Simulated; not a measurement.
GaInMgO$_{4}$:
```
CELL_PARAMETERS angstrom
      3.27381     0.00000     0.00000
     -1.63691     2.83521     0.00000
      0.00000     0.00000    40.00000
ATOMIC_POSITIONS crystal
  O  0.00000 0.00000 0.58433
  Ga 0.33333 0.66667 0.42850
  O  0.33333 0.66667 0.47366
  Mg 0.66667 0.33333 0.58108
  O  0.66667 0.33333 0.52754
  In 0.00000 0.00000 0.50642
  O  0.00000 0.00000 0.41567
```
The layer is periodic in x and y and isolated along z.

Relaxed with r²SCAN+D4. Special points in fractions of this cell's reciprocal vectors: Γ (0.000, 0.000, 0.000); M (0.500, 0.000, 0.000); K (0.333, 0.333, 0.000).

**Question.** List the band energies nearest the Fermi level at these points for r²SCAN+D4 in a plane-wave PAW code.

**Answer.** In eV from the Fermi level; about four levels below and at most one above (degenerate sets whole), none deeper than 8.9 eV; … stands for higher levels left out; points with the same levels are listed once.

| k | below | above |
|---|---|---|
| Γ | -1.10 -0.42 -0.26 -0.26 | … |
| M | -2.42 -1.88 -0.45 -0.09 | 2.71 … |
| K | -3.38 -2.92 -1.52 -1.20 | 0.00 … |

Space group P3m1 (InGaZnO4 single slab-type). The layer was typed in or built on a layer type; whether it exists free-standing was not checked. The layer is polar, with two unlike faces, and came out metallic at this level. Symmetry was held in the r²SCAN+D4 relaxation; whether a distortion lowers the energy is not shown. Scalar-relativistic: spin–orbit coupling is off unless named, which matters more the heavier the elements.

Potentials: the later of the program's two PAW sets.
